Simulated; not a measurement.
Ga₂NiO₄:
```xyz
14
Lattice="-2.8912 2.9530 4.1245 2.8912 -2.9530 4.1245 2.8912 2.9530 -4.1245" Properties=species:S:1:pos:R:3 pbc="T T T"
Ga     2.8912     1.4765     3.0311
Ga     0.0000     1.4765     1.0934
Ga     2.8912     0.0000     0.0000
Ga     0.0000     0.0000     4.1245
Ni     1.4456    -1.4765     2.0623
Ni     1.4456     1.4765    -2.0623
O      0.0000     2.9945     2.1684
O      2.8912    -0.0415     1.9561
O      2.8912     2.9114    -1.9561
O      0.0000     0.0415     6.0807
O      4.2510     1.4765    -0.0073
O     -1.3598     1.4765     4.1318
O      1.5314     1.4765    -0.0073
O      1.3598     1.4765     4.1318
```
The run started spin-polarised and ended ferromagnetic (4 μB per cell).

Relaxed with r²SCAN.

Question: Which orbitals make up the states near the band edges in r²SCAN (plane waves, PAW)?

Answer: Top 1 eV of the valence band: Ni 3d 71 %, O 2p 26 %. Bottom 1 eV of the conduction band: Ga 4s 40 %, O 2s 26 %, O 2p 11 %, Ni 3d 8 %, Ga 4p 7 %, Ni 4s 7 %. Projections are on Löwdin-orthogonalised atomic valence shells; empty p or d shells of many metals are not among them.

Question: Tabulate the density of states.

Answer: States/eV per cell of 14 atoms, in 0.25 eV bins, energy from the valence-band maximum.

| E (eV) | total | O 2p | Ni 3d | Ga 4s |
|---|---|---|---|---|
| -7.87 | 4.35 | 2.76 | 0.14 | 1.00 |
| -7.62 | 5.52 | 3.52 | 0.21 | 1.25 |
| -7.37 | 4.54 | 2.90 | 0.18 | 1.00 |
| -7.12 | 3.00 | 1.95 | 0.14 | 0.56 |
| -6.87 | 2.25 | 1.48 | 0.13 | 0.28 |
| -6.62 | 3.36 | 2.23 | 0.22 | 0.35 |
| -6.37 | 5.22 | 3.55 | 0.34 | 0.37 |
| -6.12 | 8.18 | 5.75 | 0.57 | 0.35 |
| -5.87 | 8.95 | 6.50 | 0.55 | 0.26 |
| -5.62 | 7.03 | 5.11 | 0.58 | 0.14 |
| -5.37 | 6.68 | 4.78 | 0.74 | 0.11 |
| -5.12 | 6.81 | 4.56 | 1.32 | 0.10 |
| -4.87 | 10.82 | 7.21 | 2.30 | 0.11 |
| -4.62 | 12.42 | 8.85 | 1.99 | 0.12 |
| -4.37 | 8.27 | 6.37 | 0.87 | 0.08 |
| -4.12 | 9.50 | 7.57 | 0.86 | 0.07 |
| -3.87 | 10.85 | 8.84 | 0.95 | 0.06 |
| -3.62 | 9.56 | 7.88 | 0.93 | 0.04 |
| -3.37 | 8.70 | 7.17 | 0.99 | 0.04 |
| -3.12 | 11.53 | 9.67 | 1.24 | 0.05 |
| -2.87 | 12.85 | 10.98 | 1.26 | 0.04 |
| -2.62 | 12.68 | 11.08 | 1.04 | 0.03 |
| -2.37 | 9.67 | 8.67 | 0.64 | 0.01 |
| -2.12 | 2.80 | 2.57 | 0.15 | 0.00 |
| -1.87 | 1.87 | 0.75 | 1.07 | 0.01 |
| -1.62 | 8.32 | 1.02 | 7.07 | 0.08 |
| -1.37 | 12.44 | 2.26 | 9.88 | 0.05 |
| -1.12 | 2.99 | 0.67 | 2.21 | 0.01 |
| -0.87 | 7.07 | 1.54 | 5.18 | 0.06 |
| -0.62 | 15.79 | 2.71 | 12.70 | 0.09 |
| -0.37 | 10.66 | 3.83 | 6.53 | 0.03 |
| -0.12 | 5.37 | 2.13 | 3.15 | 0.00 |
| 0.13 | 0.00 | 0.00 | 0.00 | 0.00 |
| 0.38 | 0.00 | 0.00 | 0.00 | 0.00 |
| 0.63 | 0.00 | 0.00 | 0.00 | 0.00 |
| 0.88 | 0.00 | 0.00 | 0.00 | 0.00 |
| 1.13 | 0.00 | 0.00 | 0.00 | 0.00 |
| 1.38 | 0.00 | 0.00 | 0.00 | 0.00 |
| 1.63 | 0.01 | 0.00 | 0.00 | 0.00 |
| 1.88 | 0.08 | 0.01 | 0.00 | 0.04 |
| 2.13 | 0.14 | 0.01 | 0.00 | 0.06 |
| 2.38 | 0.22 | 0.03 | 0.01 | 0.09 |
| 2.63 | 1.04 | 0.10 | 0.56 | 0.15 |
| 2.88 | 3.56 | 0.39 | 2.36 | 0.26 |
| 3.13 | 3.36 | 0.46 | 2.33 | 0.18 |
| 3.38 | 8.47 | 1.57 | 6.29 | 0.17 |
| 3.63 | 1.37 | 0.27 | 0.64 | 0.20 |
| 3.88 | 0.75 | 0.18 | 0.06 | 0.24 |
| 4.13 | 0.91 | 0.22 | 0.04 | 0.31 |
| 4.38 | 1.08 | 0.27 | 0.04 | 0.38 |
| 4.63 | 1.67 | 0.37 | 0.04 | 0.61 |
| 4.88 | 2.73 | 0.58 | 0.06 | 1.03 |
| 5.13 | 3.38 | 0.75 | 0.06 | 1.31 |
| 5.38 | 3.13 | 0.75 | 0.07 | 1.24 |
| 5.63 | 1.66 | 0.38 | 0.05 | 0.66 |
| 5.88 | 1.49 | 0.28 | 0.02 | 0.56 |
| 6.13 | 3.57 | 0.79 | 0.02 | 1.31 |
| 6.38 | 3.52 | 0.82 | 0.03 | 1.38 |

Space group Imma. The workflow started from a Materials Project entry (that database holds measured and hypothetical structures alike); the Crystallography Open Database copy checked does not list it. With Ga and Ni taken as one species the cell has the higher symmetry Fd-3m, so it may be an ordered model of a mixed-site phase. Whether it is the stable phase at ambient conditions was not checked. The cell was relaxed with r²SCAN under the symmetry of its start; whether a distortion lowers the energy is not shown. The final state is ferromagnetic, chosen from 2 collinear starts compared on coarse meshes (ties went to the first, and starts can fall back to one state), not a proven ground state. Other orbital occupations within this spin state were not tried. No Hubbard U is applied. Spin–orbit coupling is left out wherever it is not named.

Potentials: the earlier of the program's two PAW sets. The files were generated under PBE; for other functionals the program regenerates the frozen cores, and for LDA and PBEsol the local potential too.
